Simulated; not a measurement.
A starting guess for Sr:

```
CELL_PARAMETERS angstrom
      0.00000     3.04000     3.04000
      3.04000     0.00000     3.04000
      3.04000     3.04000     0.00000
ATOMIC_POSITIONS crystal
  Sr 0.00000 0.00000 0.00000
```

Problem. What pressure does the unnamed program at the PBEsol level (PAW) find here?

Solution. -0.9 GPa.

Problem. Cell and atoms are relaxed under the start's symmetry. What changes?

Solution. The volume shrinks by 7.5 % and the energy changes by -12 meV/atom; space group Fm-3m. Structure at the end of this first relaxation, on a coarse k-mesh:
```
CELL_PARAMETERS angstrom
      0.00000     2.96158     2.96158
      2.96158     0.00000     2.96158
      2.96158     2.96158     0.00000
ATOMIC_POSITIONS crystal
  Sr 0.00000 0.00000 0.00000
```

The cell was relaxed with PBEsol under the symmetry of its start.

Potentials: the later of the program's two PAW sets.
